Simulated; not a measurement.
An input:

Input:
```yaml
crystal:
  lattice:
    - [4.1846006749, 0.0, 0.0]
    - [-2.0923003374, 3.6239704892, 0.0]
    - [0.0, 0.0, 5.7349485766]
  atoms:
    - { symbol: Te, position: [0.3333333333, 0.6666666667, 0.25] }
    - { symbol: Te, position: [0.6666666667, 0.3333333333, 0.75] }
    - { symbol: Pd, position: [0.0, 0.0, 0.0] }
    - { symbol: Pd, position: [0.0, 0.0, 0.5] }
kpoints:
  mp_grid: { grid: [11, 11, 7] }
hamiltonian:
  xc: r2scan
  pseudopotentials: { paw: { folder: ./paw }, kind: paw }
scf:
  occupations: { method: gaussian, width: 0.05 }
relax:
  f_tol: 0.01
  max_steps: 60
  cell: { stress_tol: 0.008 }
output: { eigenvalues: true }
```

Task: How many symmetry operations and irreducible k-points will the run report?

Result: 24 operations, 64 of 847 k-points.

Task: With a cutoff of 500 eV, how many plane waves at Γ?

Result: 2223.

It took very roughly 2.4 core-minutes on shared server cores.

Space group P6_3/mmc (NiAs type). The workflow started from a Materials Project entry (that database holds measured and hypothetical structures alike); the Crystallography Open Database files this formula in space group No. 194, but the cells were not matched. Whether it is the stable phase at ambient conditions was not checked. Symmetry was held in the r²SCAN relaxation; its stability against distortions is not shown here. The run is not spin-polarised. Spin–orbit coupling is left out wherever it is not named.

Potentials: the earlier of the program's two PAW sets. The files were generated under PBE; for other functionals the program regenerates the frozen cores, and for LDA and PBEsol the local potential too.

The program is a plane-wave DFT code.
